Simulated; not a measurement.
SnO₂ in space group P4_2/nmc (No. 137; Sn on 2a, O on 4d) at seven volumes, HSE06 in a plane-wave PAW code, shape and atoms relaxed at each. One row is withheld.

| V (Å³/atom) | P (GPa) | gap on the k-mesh (eV) |
|---|---|---|
| 10.339 | 18.45 | 3.35 |
| 10.679 | 10.97 | 3.12 |
| 11.020 | 4.90 | 2.92 |
| 11.361 | -0.01 | 2.75 |
| 11.702 | ? | ? |
| 12.043 | -6.78 | 2.51 |
| 12.384 | -8.91 | 2.41 |

Q: Fit the shown pressures and predict the withheld one.

A: Third-order Birch–Murnaghan: P = (3/2)B₀(x^(7/2) − x^(5/2))[1 + (3/4)(B′ − 4)(x − 1)] with x = (V₀/V)^(2/3). Least squares on the six rows gives V₀ = 11.365 Å³/atom, B₀ = 141.5 GPa, B′ = 6.94. At V = 11.702, x = 0.9807 and P = -3.73 GPa. The run itself gave -3.83 GPa.

Q: Do the same for the gap.

A: A parabola in y = ln(V/V₀) gives E_g = 2.75 + (-5.1)y + (13)y² eV; at y = 0.0292 that is 2.62 eV. The run gave 2.61 eV.

The cell is a constructed one: a structure type filled with these elements; neither database checked (COD, Materials Project) lists it. It is not the phase usual at ambient conditions (space group No. 136). The HSE06 relaxation kept the symmetry of its start; whether a distortion lowers the energy is not shown. Scalar-relativistic: spin–orbit coupling is off unless named, which matters more the heavier the elements.

Potentials: the later of the program's two PAW sets.
